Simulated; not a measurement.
## Rb2Ru2O5, settings compared

The command:

```bash
dft run input.yaml --threads 1 --pin off --max-ram 2560MiB --backend cpu --events-out ev --progress --plain --runs-dir out
```

input.yaml:

```yaml
crystal:
  lattice:
    - [0.0, 3.793744, 0.0]
    - [5.634596, -1.896872, 0.0]
    - [1.244839, 0.0, -6.810056]
  atoms:
    - { symbol: Rb, position: [0.59812, 0.19624, 0.15275] }
    - { symbol: Rb, position: [0.40188, 0.80376, 0.84725] }
    - { symbol: Ru, position: [0.85229, 0.70458, 0.4103] }
    - { symbol: Ru, position: [0.14771, 0.29542, 0.5897] }
    - { symbol: O, position: [0.0, 0.0, 0.5] }
    - { symbol: O, position: [0.6772, 0.3544, 0.5224] }
    - { symbol: O, position: [0.3228, 0.6456, 0.4776] }
    - { symbol: O, position: [0.8767, 0.7534, 0.1609] }
    - { symbol: O, position: [0.1233, 0.2466, 0.8391] }
  symmetry: { tolerance: 0.0003 }
kpoints:
  mp_grid: { grid: [5, 5, 3], shift: [0, 0, 0] }
magnetization:
  spin_polarized: false
scf:
  occupations: { method: fermi_dirac }
hamiltonian:
  pseudopotentials: { kind: paw }
  xc: r2scan
basis:
  ecutwfc: 500
output:
  forces: true
  stress: true
  eigenvalues: true
```

Origin of the cell: a known structure type with other elements, at an estimated volume, so it need not be a known compound.

The smearing width isn't typed, so it takes its default of 0.1 eV.

Output of this run (shortened):

```
Pseudopotentials: kind: paw
Pseudopotential: Rb, paw, valence charge 9, recommended cutoff 500 eV (meta_gga), Rb.paw
Pseudopotential: Ru, paw, valence charge 16, recommended cutoff 500 eV (meta_gga), Ru.paw
Pseudopotential: O, paw, valence charge 6, recommended cutoff 500 eV (meta_gga), O.paw
Functional definition: r2SCAN
  exchange = r2scan_x(k0 = k0, k1 = k1, a1 = a1)
  correlation = r2scan_c
Crystal: 9 atoms, lattice volume = 145.573 Å³
Basis set: ecut = 500 eV, 3699 PW (Γ), exchange–correlation on 120×180×216 points (64 copies of the dense FFT grid, shifted against one another)
Bands: 49, of which v1, the nominal top of the filled ones, is band 40 counted from 1 (39 counted from 0)
Symmetry: 4 space group operations
[… 11 lines left out …]
Initial density: superposition of atomic densities (neutral atoms: chi_scale 0, normalization atom), corrected by the library's trained network
Functional: x = r2scan, c = r2scan; τ floored in thin density (d = 2e-4 eV/Å³)
SCF iter   1: F=—  HF=-21176.403073 eV  Δρ=2.00e-2  dr2=2.77e-1  dr2_τ=5.03e-1
SCF iter   2: F=—  HF=-21176.566142 eV  Δρ=9.44e-3  dr2=6.21e-2  dr2_τ=1.02e-2
SCF iter   3: F=—  HF=-21176.554425 eV  Δρ=3.58e-3  dr2=1.49e-2  dr2_τ=8.96e-4
SCF iter   4: F=—  HF=-21176.552244 eV  Δρ=1.44e-3  dr2=3.41e-3  dr2_τ=8.20e-5
SCF iter   5: F=—  HF=-21176.551897 eV  Δρ=7.16e-4  dr2=8.89e-4  dr2_τ=3.68e-5
SCF iter   6: F=—  HF=-21176.551723 eV  Δρ=1.89e-4  dr2=7.06e-5  dr2_τ=2.55e-6
SCF iter   7: F=—  HF=-21176.551719 eV  Δρ=5.35e-5  dr2=3.53e-6  dr2_τ=3.92e-7
SCF iter   8: F=—  HF=-21176.551719 eV  Δρ=1.32e-5  dr2=1.82e-7  dr2_τ=1.96e-8
SCF iter   9: F=-21176.551719 eV  HF=-21176.551719 eV  Δρ=3.12e-6  dr2=7.18e-9  dr2_τ=1.42e-9
SCF 1 converged in 9 iterations: F = -21176.551719 eV  dr2 = 7.18e-9
SCF converged after 9 iterations
Free energy (F): -21176.551719 eV
Harris-Foulkes:  -21176.551719 eV  (|F-HF|=1.27e-9)
Internal energy: -21176.370945 eV  (E = F + TS)
E sigma→0 (E₀):  -21176.461332 eV
Entropy (-TS):   -0.180774 eV (-20.086 meV/atom)
Fermi energy:    9.879752 eV
--- Per-component energies (eV) ---
  E_band       = -738.953373
  E_kinetic    = 2302.019488
  E_local      = -9172.513442  (includes V_loc(G=0)·N_el)
  E_nonlocal   = 1276.917884
  E_hartree    = 3423.081828
  E_xc         = -983.466348
  E_vxc        = -1361.370153  (∫ρ·V_xc dr)
  E_paw        = -13028.711017  (= ΣΔE_a)
  E_vpaw       = -717.592719  (= ΣTr[D̂ρ^β])
  E_aug_tail   = 0.005362  (compensation charges beyond the density's cutoff)
  E_vtau       = 87.415933  (kinetic-family band-sum trace: ∫τ·v_τ [+ j·A + Jᵃ·Aᵃ] dr)
  E_ewald      = -4992.629230
  E_core_change = -1.075471  (= ΣΔE_core)
  E_smearing   = -0.180774  (= −TS)
  Σ components = -21176.551719   (vs F -21176.551719, Δ=0.00e0)
--- Forces (eV/Å), atoms counted from 1 ---
  atom   1  Rb    -0.053357    -0.000000    -0.147392
[… 3 lines left out …]
  atom   5  O      0.000000    -0.000000     0.000000
  atom   6  O      0.041127     0.000000     0.247371
  atom   7  O     -0.041127    -0.000000    -0.247371
  atom   8  O     -0.119695     0.000000     4.862150
  atom   9  O      0.119695    -0.000000    -4.862150
  max |Σ_I F_I| component: 0.0 eV/Å
--- Stress (GPa, compression-positive) ---
        6.973097      -0.000000      -2.178225
       -0.000000      11.240779      -0.000000
       -2.178227      -0.000000      19.064248
  P = ⅓ Tr σ = 12.4260 GPa (124.260 kbar)
```

The same input was run again with these changes:

1. `scf.initial_density.chi_scale` default → 0.1; `scf.convergence.dr2_threshold` default → 1.0e-08
2. `accuracy` default → high; `scf.mixing.algorithm` default → anderson; `scf.mixing.beta` default → 0.3; `kpoints.mp_grid.grid` [5, 5, 3] → [2, 2, 1]
3. `basis.ecutwfc` 500 → "250 eV"; `scf.initial_density.chi_scale` default → 0.3
4. `scf.convergence.dr2_threshold` default → 1.0e-14; `scf.max_iter` default → 75

```tsv
run	end	SCF iterations	P (GPa)	max force component (eV/Å)	gap on mesh (eV)	moment (μB)	ΔE(σ→0) (meV/atom)
base	converged	9	12.43	4.862	none	–	0
1	converged	12	12.43	4.862	none	–	0.00
2	converged	20	12.83	4.778	–	–	48.74
3	converged	13	11.47	5.713	none	–	1245.13
4	converged	15	12.43	4.862	none	–	0.00
```

Energies are compared only where functional, datasets, charge and starting cell are the same.

Not properties of the system: run 2 (too coarse or loose: `kpoints.mp_grid.grid` = [2, 2, 1]), run 3 (too coarse or loose: `basis.ecutwfc` = "250 eV").

Caveats of the base run: no moments, though an odd count or open d shells may carry them; the k mesh is coarse if the cell is a metal.

Run 3: the cutoff lies below the datasets' advice.

The base run ran for 14 s on 1 thread of Intel(R) Xeon(R) 6975P-C (Granite Rapids), on a shared host, peak memory 0.84 GiB, from the program's own first density.
